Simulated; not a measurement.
Crystals of one structure type (anti-perovskite), relaxed and computed with PBE (plane waves, PAW).

```csv
crystal,a (Å),ΔH_f (eV/atom),"spin order, net moment (μB/atom)",B₀ by P(V) fit (GPa)
AlCo3N,3.738,-0.23,ferromagnetic; net 0.54,215
AlRh3N,4.035,-0.12,moments vanished,220
AlPd3N,…,…,not spin-polarised,…
ScPd3N,4.203,-0.20,not spin-polarised,159
```

Q: Complete the blanks.

A: 
- AlPd3N, a (Å): 4.131
- AlPd3N, ΔH_f (eV/atom): 0.04
- AlPd3N, B₀ by P(V) fit (GPa): 168

Spin orders computed, not proven ground states: AlCo3N, anti-perovskite ferromagnetic. Constructed cells (a structure type filled with these elements, in neither database checked): AlCo3N, anti-perovskite. Typed or built starts, not in the databases checked: AlRh3N, anti-perovskite; AlPd3N, anti-perovskite; ScPd3N, anti-perovskite. Began spin-polarised and lost the moments: AlRh3N, anti-perovskite. All cells were relaxed under the symmetry of their starts (and spin orders); stability against distortions was not tested throughout. Named crystals with no word on spin ran without spin polarisation. Spin–orbit coupling is left out wherever it is not named.

Potentials: the earlier of the program's two PAW sets.

Formation energies count from the lowest solids of the elements computed at the same level, not from gases.
